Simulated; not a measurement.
K₂S:
```
CELL_PARAMETERS angstrom
      0.00000     3.70313     3.70313
      3.70313     0.00000     3.70313
      3.70313     3.70313     0.00000
ATOMIC_POSITIONS crystal
  K  0.25000 0.25000 0.25000
  K  0.75000 0.75000 0.75000
  S  0.00000 0.00000 0.00000
```

Relaxed with r²SCAN.

**Question.** Map the electron localisation function on the plane through (0.250, 0.250, 0.250) spanned by u = [1, 0, 0] and v = [-1, 1, 1] in lattice vectors, from plane-wave PAW r²SCAN.

**Answer.** x is the fraction of u, y of v (the angle between them is 90°; rows are the nearest grid lines); atoms in the plane: K at (0.00, 0.00), K at (0.00, 0.50), S at (0.50, 0.75).
```
|579997300035666530003799975|
|999985001478888874100589999|
|999962003688999886300269999|
|876300148999999999841003678|
|431000379999999999973000134|
|000015799996202699997510000|
|000025899985000589998520000|
|000003789997424799987300000|
|663100268999999999862001366|
|988510037899999998730015889|
|999983002578888875100389999|
|679997200146676641002799976|
|679998300024555420003899976|
|999997300001121100003799999|
|998752000000000000000257899|
|665310000000000000000013566|
|000000000000000000000000000|
|000000000000000000000000000|
|000000000000000000000000000|
|433100000000000000000001334|
|887531000000000000000135788|
|999986200000111000002689999|
|999997300001232100003799999|
|579997300035666530003799975|
```
Scale: ten equal steps from 0.005 (start of '0') to 0.883 (end of '9'), in the order '0123456789'; x runs from 0.000 to 1.00, y from 0.000 (bottom) to 1.00 (top).

The density is the valence pseudo-density with augmentation charge, so density and ELF within about 1 Å of a nucleus are not all-electron values.

Space group Fm-3m (anti-fluorite). Symmetry was held in the r²SCAN relaxation; of distortions, only those at the zone centre were tested.

Potentials: the later of the program's two PAW sets.
